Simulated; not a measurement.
input.yaml

```yaml
crystal:
  lattice:
    - [-1.8747529025, 1.8747529025, 4.5377099172]
    - [1.8747529025, -1.8747529025, 4.5377099172]
    - [1.8747529025, 1.8747529025, -4.5377099172]
  atoms:
    - { symbol: "Y", position: [0.0, 0.0, 0.0] }
    - { symbol: Au, position: [0.665044862, 0.665044862, 0.0] }
    - { symbol: Au, position: [0.334955138, 0.334955138, 0.0] }
basis:
  ecutwfc: 420
kpoints:
  mp_grid: { grid: [16, 16, 16] }
  band_path:
    path:
      - [[0.0, 0.0, 0.0], [0.0, 0.0, 0.5], [0.25, 0.25, 0.25], [0.0, 0.5, 0.0], [0.0, 0.0, 0.0], [0.5, 0.5, -0.5], [0.29267314, 0.70732686, -0.29267314]]
      - [[-0.29267314, 0.29267314, 0.29267314], [0.0, 0.0, 0.0]]
      - [[0.0, 0.0, 0.5], [-0.08534628, 0.08534628, 0.5]]
      - [[0.5, 0.5, -0.08534628], [0.5, 0.5, -0.5]]
    npoints: 14
hamiltonian:
  xc: lda
scf:
  occupations: { method: gaussian, width: 0.1 }
  n_extra_bands: 7
output:
  forces: true
  stress: true
  eigenvalues: true
  populations: true
  dos: { projected: true, de: 0.02, nscf_kmesh: { grid: [24, 24, 24] } }
  bader: true
```

Launched with
```bash
dft run input.yaml --threads 1 --pin off --max-ram 2560MiB --backend cpu --events-out ev --progress --plain --runs-dir out
```

The calculation used DFT LDA, scalar-relativistic, plane waves, PAW.

Abridged output (final results; tables in files aren't shown):

```
SCF 1 converged in 6 iterations: F = -29478.046396 eV  dr2 = 3.85e-8
SCF converged after 6 iterations
Free energy (F): -29478.046396 eV
Harris-Foulkes:  -29478.046396 eV  (|F-HF|=1.96e-8)
Internal energy: -29478.040575 eV  (E = F + TS)
E sigma→0 (E₀):  -29478.043485 eV
Entropy (-TS):   -0.005820 eV (-1.940 meV/atom)
Fermi energy:    15.621632 eV
--- Per-component energies (eV) ---
  E_band       = -671.017774
  E_kinetic    = 1514.700699
  E_local      = -4837.407786  (includes V_loc(G=0)·N_el)
  E_nonlocal   = 211.768951
  E_hartree    = 1989.773653
  E_xc         = -626.340249
  E_vxc        = -750.116064  (∫ρ·V_xc dr)
  E_paw        = -21569.536091  (= ΣΔE_a)
  E_vpaw       = -789.502071  (= ΣTr[D̂ρ^β])
  E_aug_tail   = 0.002562  (compensation charges beyond the density's cutoff)
  E_ewald      = -6162.377335
  E_core_change = 1.375021  (= ΣΔE_core)
  E_smearing   = -0.005820  (= −TS)
--- Forces (eV/Å), atoms counted from 1 ---
  atom   1  Y      0.00000000     0.00000000     0.00000000
  atom   2  Au     0.00000000     0.00000000    -0.01023387
  atom   3  Au     0.00000000     0.00000000     0.01023387
--- Stress (GPa, compression-positive) ---
       -7.927810       0.000000       0.000000
        0.000000      -7.927810       0.000000
        0.000000       0.000000      -9.245841
  P = ⅓ Tr σ = -8.3672 GPa (-83.672 kbar)
--- Band table (eV; the first three rows and the last of 349) ---
  k-point 0: bands = ["-90.3433", "-90.3393", "-41.6866", "-41.6341", "-41.6341", "-41.6296", "-41.6023", "-41.6023", "-26.9286", "-6.9989", "-6.9110", "-6.9110", "7.6011", "10.2760", "10.6909", "10.8594", "10.8977", "11.1869", "11.3396", "11.3396", "11.4171", "11.4171", "12.2937", "14.6361", "16.9002", "17.1986", "17.2712", "17.2712", "19.7932", "23.2538", "24.2549", "24.7302"]
  k-point 1: bands = ["-90.3432", "-90.3394", "-41.6865", "-41.6364", "-41.6343", "-41.6263", "-41.6037", "-41.6023", "-26.9276", "-6.9968", "-6.9199", "-6.9184", "7.7105", "10.3013", "10.6798", "10.8331", "10.8854", "11.1138", "11.3257", "11.3417", "11.3800", "11.5202", "12.2835", "14.7373", "16.5421", "16.9277", "17.1944", "18.2022", "19.6864", "23.2723", "23.4310", "24.0343"]
  k-point 2: bands = ["-90.3430", "-90.3395", "-41.6861", "-41.6390", "-41.6351", "-41.6209", "-41.6075", "-41.6022", "-26.9245", "-6.9912", "-6.9444", "-6.9396", "8.0197", "10.3755", "10.5594", "10.8245", "10.8617", "11.0228", "11.2956", "11.3089", "11.3502", "11.6910", "12.2952", "14.9872", "16.1343", "16.9647", "17.0246", "19.2920", "19.3556", "22.1475", "23.1566", "23.4066"]
  k-point 348: bands = ["-90.3422", "-90.3404", "-41.6665", "-41.6500", "-41.6372", "-41.6372", "-41.5992", "-41.5992", "-26.9269", "-7.0241", "-6.9083", "-6.9083", "9.2945", "9.6857", "9.8483", "10.4428", "10.8059", "10.8059", "10.9177", "11.7594", "11.8956", "11.8956", "11.9901", "12.7300", "16.8983", "18.9799", "19.0397", "19.0397", "19.8482", "19.8598", "19.8598", "24.0202"]
--- Löwdin populations: 3 sites ---
  site symbol q [e]
     0      Y     11.1098
     1     Au     18.7451
     2     Au     18.7451
  spilling = 0.008166 (of n_electrons = 49.000000)
--- Bader charges: 3 sites ---
  site symbol charge [e]  shift [e]
     0      Y      1.6930     0.0000
     1     Au     -0.8465     0.0000
     2     Au     -0.8465     0.0000
  estimated error of the sums over rays = 4.3e-4 e
```

Self-consistency was reached.

Time: 86 s on 1 thread of Intel(R) Xeon(R) Platinum 8488C (Sapphire Rapids) (shared host), peak memory 1.4 GiB.

Spin–orbit coupling is left out, which can shift energies with elements as heavy as these.